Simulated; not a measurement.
Question: TaC (rock salt, space group No. 225) is relaxed with r²SCAN (plane waves, PAW). What lattice parameters of the conventional cell result?

Answer: a = 4.462 Å.

Question: Is it a metal or does it have a gap at this level?

Answer: No gap at this level.

Space group Fm-3m (rock salt). The cell was relaxed with r²SCAN under the symmetry of its start; of distortions, only those at the zone centre were tested. No spin polarisation was allowed. Spin–orbit coupling is left out wherever it is not named.

Potentials: the later of the program's two PAW sets.
